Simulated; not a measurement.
**Is this Al3Cu stable against decomposition?**

Level of theory: DFT PBE, scalar-relativistic, plane waves, PAW. Settings: cutoff 420 eV, Γ-centred meshes spaced at most about 0.3 Å⁻¹, and about 0.25 Å⁻¹ or finer for metals (2π included), Gaussian smearing. No spin polarisation.

Formation energies are uncorrected and refer to the elements' standard structures at the same level.

Temperature and zero-point effects are left out.

The competitors are the elements and 6 reference phases of this chemical system (from databases or known types: Al2Cu, Al3Cu, Al3Cu2, Al4Cu9, AlCu, AlCu3), relaxed at the same level; other known phases may be missing.

The candidate was reached from: Al and Cu ordered on hcp sites.

```xyz
4
Lattice="2.8176 0.0000 0.0000 -1.4088 2.4402 0.0000 0.0000 0.0000 8.8475" Properties=species:S:1:pos:R:3 pbc="T T T"
Al    0.0000    1.6268    6.4680
Al    0.0000    1.6268    2.3795
Al    1.4088    0.8134    0.0000
Cu    1.4088    0.8134    4.4238
```

Question: Is it stable, and against what?

Answer: Not stable. Its formation energy is -0.018 eV/atom. The lowest competing mixture at this composition is this:

```
phase      space group             source  share of atoms  ΔE_f (eV/atom)
   Al                -            element          0.2500           0.000
Al2Cu  Fm-3m (No. 225)  Materials Project          0.7500          -0.185
```

The mixture lies at -0.139 eV/atom, and the candidate lies 121 meV/atom above it (120 meV/atom from unrounded values). The candidate matches no cell in the subsets of the Crystallography Open Database and the Materials Project at hand. It is metastable at best. Whether it is a true minimum wasn't tested by phonons.
